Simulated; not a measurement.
The cell whose phonons are given is a generated cell of Ti: the first start was made by placing the elements on the sites of a structure type, and the end was not matched to a known phase here, so it may be hypothetical. Known forms of Ti include space group No. 194.

Phonons of a relaxed structure of Ti by density-functional perturbation theory (low response-accuracy setting, no LO–TO term) at Γ and zone-boundary points with q components 0 or ½ of the primitive reciprocal vectors. Level of theory: r2SCAN (plane waves to 500 eV, PAW, scalar-relativistic). Γ-centred k-mesh 16×16×16, Fermi–Dirac smearing 0.05 eV. The values are rounded to 5 cm⁻¹; in metals and narrow-gap cells they move by 10 % and more with mesh and smearing.

```xyz
1
Lattice="-1.6956 1.6956 1.4965 1.6956 -1.6956 1.4965 1.6956 1.6956 -1.4965" Properties=species:S:1:pos:R:3 pbc="T T T"
Ti     0.0000     0.0000     0.0000
```

Space group I4/mmm (No. 139), AFLOW prototype A_tI2_139_a (A_a).

```json
[
 {"q": "Γ", "wavenumbers (cm⁻¹; i marks imaginary)": "0 (×3)"},
 {"q": "N (½, 0, 0)", "wavenumbers (cm⁻¹; i marks imaginary)": "130i, 130, 195"},
 {"q": "X (½, ½, 0)", "wavenumbers (cm⁻¹; i marks imaginary)": "160i, 95 (×2)"},
 {"q": "M (½, ½, ½)", "wavenumbers (cm⁻¹; i marks imaginary)": "215 (×2), 230"}
]
```

It is dynamically unstable: imaginary modes at N (½, 0, 0) (130i cm⁻¹), X (½, ½, 0) (160i cm⁻¹).

No spin polarisation in the result.
